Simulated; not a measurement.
# Does relaxation matter for the field gradients of SiC with Zr replacing C?

Start: a supercell of SiC (wurtzite type, P6_3mc) built from a COD entry, with all atoms left at the host's positions.

```cif
data_structure
_symmetry_space_group_name_H-M 'P 1'
_symmetry_Int_Tables_number 1
_cell_length_a 6.1520
_cell_length_b 9.2280
_cell_length_c 10.0960
_cell_angle_alpha 90.000
_cell_angle_beta 90.000
_cell_angle_gamma 120.000
_cell_volume 496.37
loop_
_atom_site_label
_atom_site_type_symbol
_atom_site_fract_x
_atom_site_fract_y
_atom_site_fract_z
_atom_site_occupancy
Si1 Si 0.16667 0.22222 0.00000 1
Si2 Si 0.16667 0.22222 0.50000 1
Si3 Si 0.16667 0.55556 0.00000 1
Si4 Si 0.16667 0.55556 0.50000 1
Si5 Si 0.16667 0.88889 0.00000 1
Si6 Si 0.16667 0.88889 0.50000 1
Si7 Si 0.66667 0.22222 0.00000 1
Si8 Si 0.66667 0.22222 0.50000 1
Si9 Si 0.66667 0.55556 0.00000 1
Si10 Si 0.66667 0.55556 0.50000 1
Si11 Si 0.66667 0.88889 0.00000 1
Si12 Si 0.66667 0.88889 0.50000 1
Si13 Si 0.33333 0.11111 0.25000 1
Si14 Si 0.33333 0.11111 0.75000 1
Si15 Si 0.33333 0.44444 0.25000 1
Si16 Si 0.33333 0.44444 0.75000 1
Si17 Si 0.33333 0.77778 0.25000 1
Si18 Si 0.33333 0.77778 0.75000 1
Si19 Si 0.83333 0.11111 0.25000 1
Si20 Si 0.83333 0.11111 0.75000 1
Si21 Si 0.83333 0.44444 0.25000 1
Si22 Si 0.83333 0.44444 0.75000 1
Si23 Si 0.83333 0.77778 0.25000 1
Si24 Si 0.83333 0.77778 0.75000 1
Zr25 Zr 0.16667 0.22222 0.19250 1
C26 C 0.16667 0.22222 0.69250 1
C27 C 0.16667 0.55556 0.19250 1
C28 C 0.16667 0.55556 0.69250 1
C29 C 0.16667 0.88889 0.19250 1
C30 C 0.16667 0.88889 0.69250 1
C31 C 0.66667 0.22222 0.19250 1
C32 C 0.66667 0.22222 0.69250 1
C33 C 0.66667 0.55556 0.19250 1
C34 C 0.66667 0.55556 0.69250 1
C35 C 0.66667 0.88889 0.19250 1
C36 C 0.66667 0.88889 0.69250 1
C37 C 0.33333 0.11111 0.44250 1
C38 C 0.33333 0.11111 0.94250 1
C39 C 0.33333 0.44444 0.44250 1
C40 C 0.33333 0.44444 0.94250 1
C41 C 0.33333 0.77778 0.44250 1
C42 C 0.33333 0.77778 0.94250 1
C43 C 0.83333 0.11111 0.44250 1
C44 C 0.83333 0.11111 0.94250 1
C45 C 0.83333 0.44444 0.44250 1
C46 C 0.83333 0.44444 0.94250 1
C47 C 0.83333 0.77778 0.44250 1
C48 C 0.83333 0.77778 0.94250 1
```

Atom numbers follow the list; atoms alike are taken as one site, whose name carries the number of the first.

The numbers come from a DFT calculation (PBE, plane waves and PAW, scalar-relativistic, 420 eV cutoff, Γ-centred 4×3×2 k-points, Fermi–Dirac smearing 0.01 eV).

The largest force at the start is 16 eV/Å. Relaxing the ions at fixed cell moves them by 0.952 Å at most (atom 1, Si) and 0.265 Å rms.

```csv
site,atom,moved (Å),first shell before,first shell after,V_zz before (10²¹ V/m²),η before
Si1,1,0.952,"3 C at 1.87 Å, 1 Zr at 1.94 Å","4 C at 1.84–2.03 Å, 3 Si at 2.46–2.50 Å; also 1 Zr at 2.34 Å",0.28,0.15
Si3,3,0.099,4 C at 1.87–1.94 Å,4 C at 1.88–1.89 Å,1.76,0.11
Si7,7,0.101,4 C at 1.87–1.94 Å,4 C at 1.81–1.93 Å,1.75,0.15
Si9,9,0.067,4 C at 1.87–1.94 Å,4 C at 1.87–1.88 Å,1.64,0.09
Si13,13,0.394,"3 C at 1.87–1.94 Å, 1 Zr at 1.87 Å","2 C at 1.87–1.96 Å, 1 Si at 2.30 Å; also 1 Zr at 2.48 Å, 1 C at 2.72 Å",-1.81,0.39
Si14,14,0.091,4 C at 1.87–1.94 Å,"4 C at 1.84–1.94 Å, 1 Si at 2.47 Å; also 1 C at 2.88 Å",2.04,0.04
Si15,15,0.071,"1 Zr at 1.87 Å, 3 C at 1.87–1.94 Å",3 C at 1.92–1.93 Å,1.94,0.27
Si16,16,0.152,4 C at 1.87–1.94 Å,"4 C at 1.84–1.95 Å, 1 Si at 2.46 Å; also 1 C at 3.02 Å",2.23,0.02
Si17,17,0.109,4 C at 1.87–1.94 Å,4 C at 1.82–1.90 Å,-1.12,0.99
Si18,18,0.085,4 C at 1.87–1.94 Å,4 C at 1.87–1.88 Å,1.59,0.03
Si19,19,0.689,"3 C at 1.87–1.94 Å, 1 Zr at 1.87 Å","3 C at 1.84–1.91 Å, 1 Si at 2.30 Å; also 1 Zr at 2.55 Å, 1 Si at 2.61 Å",-1.86,0.44
Si20,20,0.123,4 C at 1.87–1.94 Å,"4 C at 1.84–1.93 Å, 1 Si at 2.50 Å; also 1 C at 2.88 Å",2.06,0.04
Si21,21,0.116,4 C at 1.87–1.94 Å,4 C at 1.87–1.92 Å,1.45,0.10
Si22,22,0.070,4 C at 1.87–1.94 Å,4 C at 1.86–1.87 Å,1.65,0.02
Si24,24,0.078,4 C at 1.87–1.94 Å,4 C at 1.87–1.88 Å,1.61,0.05
Zr,25,0.816,4 Si at 1.87–1.94 Å,"5 C at 2.31–2.75 Å, 1 Si at 2.34 Å; also 5 Si at 2.48–3.01 Å, 1 C at 3.10 Å",-4.56,0.37
```

(1) What are V_zz and η after the relaxation?

## Answers

(1) 

| site | atom | V_zz after | η after | change of V_zz |
| --- | --- | --- | --- | --- |
| Si1 | 1 | -2.17 | 0.22 | – |
| Si3 | 3 | -1.52 | 0.45 | -3.28 |
| Si7 | 7 | 2.54 | 0.81 | – |
| Si9 | 9 | 1.01 | 0.80 | – |
| Si13 | 13 | -5.79 | 0.51 | – |
| Si14 | 14 | -3.30 | 0.53 | – |
| Si15 | 15 | -4.63 | 0.12 | – |
| Si16 | 16 | -3.67 | 0.62 | – |
| Si17 | 17 | -2.57 | 0.35 | – |
| Si18 | 18 | -0.86 | 0.72 | -2.45 |
| Si19 | 19 | 4.25 | 0.78 | +6.11 |
| Si20 | 20 | 2.69 | 0.98 | – |
| Si21 | 21 | -2.35 | 0.61 | – |
| Si22 | 22 | -0.93 | 0.36 | -2.58 |
| Si24 | 24 | -0.59 | 0.95 | -2.20 |
| Zr | 25 | 14.90 | 0.63 | – |

The largest change of V_zz along a kept axis is on Si19, from -1.86 to 4.25. The whole tensor moves most on Zr, by 15.10 along its most changed direction. Small gradients that grow severalfold: Si1 (0.28 to -2.17). Where |V_zz| stays above 0.1 and the axes keep their order, η moves most on Si24, from 0.05 to 0.95. On Si3, Si10, Si4, C43, C48, C42, C47 (not all in the table) V_xx and V_yy change places (or their axes turn by over 50°), so the two values of η hide a larger change. V_zz changes sign on Si19 (axis turned by 33°), Si3 (axis turned by 19°), Si22 (same axis), Si24 (axis turned by 12°), Si18 (axis turned by 13°), C37 (axis turned by 18°), C43 (axis turned by 16°), C32 (axis turned by 18°) and 1 more site (not all in the table). On Zr, Si16, Si20, Si14, Si15, Si13, Si7, Si9 and 23 more sites (not all in the table) the largest principal value lies along another axis in the second run, so the two V_zz can't be compared directly. The table leaves out 32 of the 48 sites, with |V_zz| up to 6.17; their tensors move by 4.46 at most along any direction. The statements above cover all sites. The electronic state changes along with the positions (a gap opens), so the changes aren't those of geometry alone. The host's own positions weren't relaxed first, so part of the change far from the defect can be the host's relaxation.

The defect repeats with the cell of 48 atoms, so it feels its images: sites between two images don't show the values beside a lone defect, and zeros or small values of η there can come from the images' arrangement. C and Si carry a gradient in the pure host already, so the values there aren't the defect's effect alone. Without spin–orbit coupling (the program notes it for Zr) the gradients can shift by some per cent, and by up to a factor of two, as the program warns.
Before: The run isn't spin-polarised, and a state with spin may lie lower. Forces reach 0.8 eV/Å even beyond 5.5 Å from the defect, so the host's positions may themselves be off equilibrium. The defect cell has no gap above 0.1 eV on its mesh, so the values can hang on the smearing and the k-mesh. The cell keeps the host's lattice, where the PBE pressure is 18 GPa. The neighbours have not yet relaxed around the defect (largest force 16 eV/Å), so the values at and beside it are those of a strained start, not of the defect in a real crystal.
After: With a gap of 0.6 eV on this mesh, small gradients can still move by 0.1 × 10²¹ V/m² or more as the k-mesh gets denser. The cell keeps the host's lattice, where the PBE pressure is 11 GPa.

Cost: of two timed runs behind this (inputs of 48 atoms), the shorter took 3.3 min of wall time and the longer 29 min, on one thread of Arm Neoverse V1. Launch command: `dft run input.yaml --threads 1 --pin off --max-ram 3072MiB --backend cpu --events-out ev --progress --plain --runs-dir out`. The machines were shared, so the times are rough. The program was a development build.
